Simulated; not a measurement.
A starting guess for Tl:

```xyz
2
Lattice="3.4600 0.0000 0.0000 -1.7300 2.9964 0.0000 0.0000 0.0000 5.5325" Properties=species:S:1:pos:R:3 pbc="T T T"
Tl     0.0000     1.9976     4.1494
Tl     1.7300     0.9988     1.3831
```

**Question.** What pressure does the unnamed program at the PBEsol level (PAW) find here?

**Answer.** -0.1 GPa.

**Question.** Cell and atoms are relaxed under the start's symmetry. What changes?

**Answer.** The volume shrinks by 0.5 % and the energy changes by 0 meV/atom; space group P6_3/mmc. Structure at the end of this first relaxation, on a coarse k-mesh:
```xyz
2
Lattice="3.4479 0.0000 0.0000 -1.7240 2.9860 0.0000 0.0000 0.0000 5.5450" Properties=species:S:1:pos:R:3 pbc="T T T"
Tl     0.0000     1.9907     4.1588
Tl     1.7240     0.9953     1.3863
```

Symmetry was held in the PBEsol relaxation. Scalar-relativistic: spin–orbit coupling is off unless named, which matters more the heavier the elements.

Potentials: the earlier of the program's two PAW sets. The files were generated under PBE; for other functionals the program regenerates the frozen cores, and for LDA and PBEsol the local potential too.
